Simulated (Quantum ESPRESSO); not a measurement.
# Strain and stress in PSi2Ge4Al

The results below are calculated, not measured. They come from pw.x of Quantum ESPRESSO 7.5, a plane-wave density functional program, with PseudoDojo standard norm-conserving files (v0.5 for PBE, v0.4.1 for LDA and PBEsol). The cells are made up: elements, strain and atom displacements were drawn at random, and nothing was relaxed. There is no spin polarisation, spin-orbit coupling or dispersion term.

The cell has 8 sites of a zincblende or diamond lattice. Sites 1 to 4 hold P Si Ge Ge; sites 5 to 8 hold Ge Si Al Ge. Cell vectors in Å: (5.822, -0.015, -0.044); (-0.015, 5.802, 0.029); (-0.044, 0.029, 5.765). Settings: PBE, cutoff 1061 eV, 6 x 6 x 6 k mesh shifted by half a step, Fermi-Dirac smearing of 0.1 eV.

Each run adds a strain along z to one cell, with the atoms carried along; the vectors above are those of run 4. Stress is positive in tension and P is minus a third of its trace. E is the free energy for each atom above the lowest run shown.

```
run  strain (%)  s_xx (GPa)  s_yy (GPa)  s_zz (GPa)  s_xy (GPa)  P (GPa)  E (meV/atom)
  1       -2.44        3.97        3.45        2.05       -0.80    -3.16          0.00
  2       -2.23        4.03        3.52        2.25       -0.79    -3.27          0.71
  3       -1.91        4.12        3.62        2.54       -0.77    -3.43          1.85
  4       -0.59        4.48        4.00        3.73       -0.71    -4.07          8.17
  6        1.83        5.00        4.57        5.80       -0.59    -5.12         25.79
  7        2.05        5.04        4.62        5.98       -0.58    -5.21         27.78
  5        1.16           ?           ?           ?           ?        ?             ?
```

A rerun of one of these cells at 1347 eV and k mesh 8 x 8 x 8 moved values by no more than 0.002 eV in the cell's energy, 0.02 GPa in stress and 0.004 eV/Å in force.

## Worked fit

A parabola through the six runs shown gives s_zz = 4.25 + 0.87 e - 0.012 e² GPa, with e in per cent and a scatter of 0.01 GPa. The slope is a stiffness of 87 ± 1 GPa for each unit of this strain at e = 0. The atoms are clamped, and relaxing them would in general lower it. The error is the larger of the fit's own and the change that a cubic makes, rounded up.

## Withheld run

Question: what s_zz should run 5 give?

The fit gives 5.24 GPa. The calculation gave 5.24 GPa.

| run | strain (%) | s_xx (GPa) | s_yy (GPa) | s_zz (GPa) | s_xy (GPa) | P (GPa) | E (meV/atom) |
| --- | --- | --- | --- | --- | --- | --- | --- |
| 5 | 1.16 | 4.87 | 4.43 | 5.24 | -0.62 | -4.85 | 20.18 |